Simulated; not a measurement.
CoPtO₂:
```
CoPtO2
1.0
    1.39143     0.80334     5.85346
   -1.39143     0.80334     5.85346
    0.00000    -1.60668     5.85346
Co Pt O
1 1 2
Direct
  0.50000   0.50000   0.50000
  0.00000   0.00000   0.00000
  0.88769   0.88769   0.88769
  0.11231   0.11231   0.11231
```

Relaxed with LDA. Special points in fractions of this cell's reciprocal vectors: Γ (0.000, 0.000, 0.000); T (0.500, 0.500, 0.500); H2 (0.821, 0.179, 0.500); H0 (0.500, -0.179, 0.179); L (0.500, 0.000, 0.000); S0 (0.340, -0.340, 0.000); S2 (0.660, 0.000, 0.340); F (0.500, 0.000, 0.500).

Problem. List the band energies nearest the Fermi level at these points for DFT-LDA with PAW potentials.

Solution. In eV from the Fermi level; about four levels below and three above (degenerate sets whole), none deeper than 8.9 eV; points with the same levels are listed once.

```
k                           below                above
--  -----------------------------  -------------------
Γ   -2.07 -2.07 -1.77 -1.77 -1.60       1.88 1.88 2.93
T   -2.00 -2.00 -0.89 -0.82 -0.82       1.39 1.39 4.04
H2        -2.59 -1.60 -1.39 -0.99       0.47 1.01 1.58
L         -1.58 -1.28 -1.01 -0.01       1.02 1.26 1.33
S0        -2.60 -1.61 -1.40 -0.97       0.44 1.04 1.54
F         -1.99 -1.27 -1.06 -0.01  0.16 1.74 2.28 2.28
```

Space group R-3m. The LDA relaxation kept the symmetry of its start; of distortions, only those at the zone centre were tested. The run is not spin-polarised. No Hubbard U is applied. The metallic bands are no artefact of this: delafossite PtCoO₂ is a metal in experiment too, and its low-spin Co³⁺ carries no moment. Scalar-relativistic: spin–orbit coupling is off unless named, which matters more the heavier the elements.

Potentials: the later of the program's two PAW sets.
